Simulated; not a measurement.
A slice through BaF$_{2}$ (space group P6_3/mmc). The slice is one period of a (1 -1 0 0) plane (indices of the conventional cell) through atoms, with edges u (4.31 Å) and v (5.79 Å, at 90° to u); positions are given as fractions (u, v).

Method: LDA (plane waves to 420 eV, PAW, scalar-relativistic). k mesh 9×9×6. These are valence fields of a PAW run, semicore shells included where kept as valence: close to a nucleus they are smooth pseudo fields. BaF2 was relaxed with its symmetry unable to fall. This structure of BaF2 comes from the Materials Project and wasn't matched to a measured cell, so whether it has been observed is unchecked; the measured ambient cells at hand have space group No. 225.

```
|@%*-:.::::.:-*%|
|**=:...::...:=*|
|=-:.  ....  .:-|
|:..   ....   ..|
|:..    ..    ..|
|--:.   ..   .:-|
|++=-.      .-=+|
|+++=:.    .:=++|
|=+++-.    .-+++|
|:=++-......-++=|
|=+++-.    .-+++|
|+++=:.    .:=++|
|++=-.      .-=+|
|--:.   ..   .:-|
|:..    ..    ..|
|:..   ....   ..|
|=-:.  ....  .:-|
|**=:...::...:=*|
|@%*-:.::::.:-*%|
|@@*=:.:--:.:=*@|
```
Scale: ten equal steps from -1.31 (start of ' ') to 1.15 (end of '@'), in the order ' .:-=+*#%@'. Values: log₁₀ of the valence density in e/Å³. The map has 15 points along u (one character each, u = 0 at the left) and 20 along v (v = 0 in the bottom row). The scale is logarithmic, as a density can span decades between atoms and voids.

Q: Where are the atoms on this slice, and which are they?

A: Ba at (0.00, 0.50); F at (0.00, 0.00).
